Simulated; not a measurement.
**FrF (zincblende structure)**

The computed numbers are results of PBEsol, scalar-relativistic (no spin polarisation) in a plane-wave PAW code at 600 eV, 6×6×6 k-mesh, Gaussian smearing of 0.05 eV; PAW files: the program's generated set soft_2.

```
Fr F
1.0
     0.00000    3.32355    3.32355
     3.32355    0.00000    3.32355
     3.32355    3.32355    0.00000
Fr F
1 1
Direct
  0.00000 0.00000 0.00000
  0.25000 0.25000 0.25000
```

The structure was built from a prototype; whether the compound forms in it isn't claimed.

The cell above was scaled in volume, its shape and atoms being fixed by the lattice's symmetry. Energies are counted from the cell above.

| V (Å³/atom) | ΔE (meV/atom) | P (GPa) | gap on the mesh (eV) |
| --- | --- | --- | --- |
| 35.24 | 3.4 | 0.76 | 4.09 |
| 35.98 | 0.9 | 0.37 | 4.07 |
| 36.71 | 0.0 | 0.02 | 4.06 |
| 37.45 | ? | ? | ? |
| 38.18 | 2.6 | -0.57 | 4.02 |

**Question.** Fill in the withheld row.

**Answer.** ΔE (meV/atom): 0.6, P (GPa): -0.29, gap on the mesh (eV): 4.04.

**Question.** What do the points give for the equilibrium volume, the bulk modulus and its pressure derivative (third-order Birch–Murnaghan)?

**Answer.** V0 = 36.75 Å³/atom, B0 = 16.3 GPa, B0′ = 4.9.

B0·V0 = 16.3 GPa × 36.75 Å³ = 3.75 eV/atom sets the scale: near the minimum ΔE ≈ ½ B0 V0 x², with x = V/V0 − 1, and a pressure of 0.16 GPa squeezes the volume by about 1 %. At the ends of the curve: x = −4.1 % predicts 3.1 meV/atom and the run gives 3.4; x = +3.9 % predicts 2.8 meV/atom and the run gives 2.6. Compression costs more and expansion less than the parabola says, since the crystal stiffens as it shrinks; B0′ measures that.

Semilocal functionals underestimate band gaps, commonly by a third or more. These numbers lack spin–orbit coupling.

Time and hardware: 5 of the runs behind this (PBEsol single point; inputs of 2 atoms) took 1.5 to 7 s of wall time each (median 1.8 s), on 4 threads of Arm Neoverse V1. Launch command: `dft run input.yaml --threads 4 --pin off --max-ram 4096MiB --backend cpu --events-out ev --progress --plain --runs-dir out`. The hosts were shared, so the times are rough. The program was a development build.
